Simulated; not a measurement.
VGe2N4:
```
CELL_PARAMETERS angstrom
      3.00472     0.00000     0.00000
     -1.50236     2.60216     0.00000
      0.00000     0.00000    41.00000
ATOMIC_POSITIONS crystal
  N  0.33333 0.66667 0.41083
  Ge 0.66667 0.33333 0.42636
  N  0.66667 0.33333 0.47226
  V  0.00000 0.00000 0.50000
  N  0.66667 0.33333 0.52774
  Ge 0.66667 0.33333 0.57364
  N  0.33333 0.66667 0.58917
```
The run is spin-polarised.
The layer is periodic in x and y and isolated along z.

Relaxed with PBE.

Task: All from PBE (plane waves, PAW), unless another level is named. Give the net moment.

Result: 0.14 μB per atom.

Space group P-6m2 (MA2Z4 (prismatic core, outer Z over the empty site)-type). The layer was typed in or built on a layer type; whether it exists free-standing was not checked. Symmetry was held in the PBE relaxation; its stability against distortions is not shown here. Spin order of the final state: ferromagnetic, chosen from 2 collinear starts compared on coarse meshes (ties went to the first, and starts can fall back to one state), not a proven ground state. No Hubbard U is applied.

Potentials: the later of the program's two PAW sets.
